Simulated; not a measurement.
With PBE in a plane-wave PAW code, ScNi₃N in the anti-perovskite structure (Pm-3m) relaxes to a = 3.871 Å. Sc has 12 nearest neighbours from 2.74 Å (cuboctahedral); N has 6 nearest neighbours from 1.94 Å (octahedral). Against the elements it lies at -28 kJ/mol of atoms, with no fitted shifts.

Electronic character: metallic (no gap). The magnetic state found is non-magnetic (starting moments vanished).

An equation-of-state fit gives a bulk modulus of 180 GPa.

The start of the workflow was typed in or built on a structure type; neither database checked (COD, Materials Project) lists it. Its standing as an ambient phase is unchecked. Symmetry was held in the PBE relaxation; its stability against distortions is not shown here. The workflow began spin-polarised and lost its moments. The references are the lowest solids computed at this level, not always the standard phases (solids in place of the gases).

Potentials: the earlier of the program's two PAW sets.
